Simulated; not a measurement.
Input for the program (plane-wave DFT, PAW):

```yaml
crystal:
  lattice:
    - [2.0632409303, -6.3694122808, 0.0]
    - [2.0632409303, 6.3694122808, 0.0]
    - [0.0, 0.0, 4.1713707733]
  atoms:
    - { symbol: Sc, position: [0.6527851032, 0.3472148968, 0.0] }
    - { symbol: Sc, position: [0.3472148968, 0.6527851032, 0.0] }
    - { symbol: Ga, position: [0.8230168236, 0.1769831764, 0.5] }
    - { symbol: Ga, position: [0.1769831764, 0.8230168236, 0.5] }
    - { symbol: Ga, position: [0.5, 0.5, 0.5] }
    - { symbol: Ga, position: [0.0, 0.0, 0.0] }
basis:
  ecutwfc: 420
kpoints:
  mp_grid: { grid: [10, 10, 10] }
hamiltonian:
  xc: pbesol
scf:
  occupations: { method: gaussian, width: 0.1 }
output:
  forces: true
  stress: true
  eigenvalues: true
relax:
  adjacent_minimum: "off"
  f_tol: 0.01
  max_steps: 30
  cell: { stress_tol: 0.1, fix: [volume] }
```

Launched with
```bash
dft run input.yaml --threads 1 --pin off --max-ram 2560MiB --backend cpu --events-out ev --progress --plain --runs-dir out
```

All numbers below come from DFT PBEsol, scalar-relativistic, plane waves, PAW.

Abridged output (final results; tables in files aren't shown):

```
SCF 5 converged in 6 iterations: F = -19199.054598 eV  dr2 = 1.24e-13
SCF converged after 6 iterations
Free energy (F): -19199.054598 eV
Harris-Foulkes:  -19199.054598 eV  (|F-HF|=0.00e0)
Internal energy: -19199.041050 eV  (E = F + TS)
E sigma→0 (E₀):  -19199.047824 eV
Entropy (-TS):   -0.013548 eV (-2.258 meV/atom)
Fermi energy:    10.862790 eV
--- Per-component energies (eV) ---
  E_band       = -370.452137
  E_kinetic    = 987.582040
  E_local      = -8551.892943  (includes V_loc(G=0)·N_el)
  E_nonlocal   = 1862.473598
  E_hartree    = 3843.434213
  E_xc         = -484.934443
  E_vxc        = -494.625758  (∫ρ·V_xc dr)
  E_paw        = -9652.512573  (= ΣΔE_a)
  E_vpaw       = -1860.857043  (= ΣTr[D̂ρ^β])
  E_aug_tail   = -0.000461  (compensation charges beyond the density's cutoff)
  E_ewald      = -7206.900442
  E_core_change = 3.709961  (= ΣΔE_core)
  E_smearing   = -0.013548  (= −TS)
--- Forces (eV/Å), atoms counted from 1 ---
  atom   1  Sc     0.00000000    -0.00152159     0.00000000
  atom   2  Sc     0.00000000     0.00152159     0.00000000
  atom   3  Ga     0.00000000     0.00112918     0.00000000
  atom   4  Ga     0.00000000    -0.00112918     0.00000000
  atom   5  Ga     0.00000000     0.00000000     0.00000000
  atom   6  Ga     0.00000000     0.00000000     0.00000000
--- Stress (GPa, compression-positive) ---
       -4.262328       0.000000       0.000000
        0.000000      -4.264129       0.000000
        0.000000       0.000000      -4.252618
  P = ⅓ Tr σ = -4.2597 GPa (-42.597 kbar)
--- Band table (eV; the first three rows and the last of 186) ---
  k-point 0: bands = ["-38.1627", "-38.1382", "-16.9912", "-16.9432", "-16.9251", "-16.8953", "-16.8630", "-16.8319", "-3.9089", "-3.8589", "-3.8348", "-3.8109", "-3.8018", "-3.7193", "-3.6829", "-3.6731", "-3.6692", "-3.6221", "-3.6055", "-3.5899", "-3.5814", "-3.5435", "-3.5159", "-3.4951", "-3.4808", "-3.4745", "-3.4731", "-3.4341", "0.8659", "4.2783", "5.0050", "8.3467", "9.4714", "9.6108", "9.9946", "10.5289", "10.6452", "11.2339", "12.5888", "12.5967", "12.6506", "12.6816", "12.9718", "13.1173", "14.3099"]
  k-point 1: bands = ["-38.1626", "-38.1381", "-16.9908", "-16.9431", "-16.9278", "-16.8973", "-16.8629", "-16.8318", "-3.9005", "-3.8525", "-3.8323", "-3.8092", "-3.7974", "-3.7216", "-3.6833", "-3.6763", "-3.6658", "-3.6270", "-3.6060", "-3.5885", "-3.5805", "-3.5440", "-3.5274", "-3.4945", "-3.4812", "-3.4782", "-3.4709", "-3.4333", "0.9542", "4.3075", "5.0900", "7.6667", "9.6785", "9.8396", "9.9869", "10.2862", "10.5485", "11.5088", "12.2292", "12.2565", "12.7205", "12.8922", "13.2001", "13.2337", "14.0271"]
  k-point 2: bands = ["-38.1624", "-38.1379", "-16.9898", "-16.9428", "-16.9347", "-16.9023", "-16.8626", "-16.8316", "-3.8759", "-3.8340", "-3.8253", "-3.8038", "-3.7853", "-3.7281", "-3.6849", "-3.6834", "-3.6589", "-3.6408", "-3.6071", "-3.5852", "-3.5782", "-3.5596", "-3.5460", "-3.4929", "-3.4874", "-3.4821", "-3.4654", "-3.4319", "1.2154", "4.3781", "5.3385", "6.5742", "9.6955", "9.8089", "9.8751", "10.3181", "10.3417", "11.7788", "12.0245", "12.0776", "12.4441", "12.8131", "13.6474", "13.7349", "13.9822"]
  k-point 185: bands = ["-38.1605", "-38.1386", "-16.9625", "-16.9486", "-16.9434", "-16.9198", "-16.8606", "-16.8563", "-3.7685", "-3.7592", "-3.7525", "-3.7525", "-3.7517", "-3.7290", "-3.7269", "-3.7181", "-3.7110", "-3.6931", "-3.6837", "-3.6202", "-3.5776", "-3.5769", "-3.5721", "-3.5111", "-3.4884", "-3.4827", "-3.4484", "-3.3945", "3.2482", "3.3189", "3.9580", "6.6534", "9.3353", "9.3992", "9.5432", "9.6006", "10.7058", "11.8524", "12.4522", "12.9722", "13.0889", "13.1154", "13.7722", "13.9123", "14.0136"]
--- Relaxed structure (4 steps of the walk, 3 accepted, 1 SCFs on fresh bases) ---
  F+E_penalty+E_count = -19199.05459841 eV   max|allowed force component| = 1.522e-3 eV/Å   (the final SCF, on the basis selected at the relaxed cell)
  cell:  # Å, volume = 109.6372 Å³
    - [2.06258691, -6.37190867, 0.0]
    - [2.06258691, 6.37190867, 0.0]
    - [0.0, 0.0, 4.17105866]
  atoms:
    - { symbol: Sc, position: [0.65229443, 0.34770556, 0.0] }
    - { symbol: Sc, position: [0.34770556, 0.65229443, 0.0] }
    - { symbol: Ga, position: [0.82217263, 0.17782736, 0.50000000] }
    - { symbol: Ga, position: [0.17782736, 0.82217263, 0.50000000] }
    - { symbol: Ga, position: [0.5, 0.5, 0.50000000] }
    - { symbol: Ga, position: [0.0, 0.0, 0.0] }
```

The relaxation met its thresholds.

Time: 5.5 min on 1 thread of Arm Neoverse V1, on a shared host, peak memory 0.88 GiB.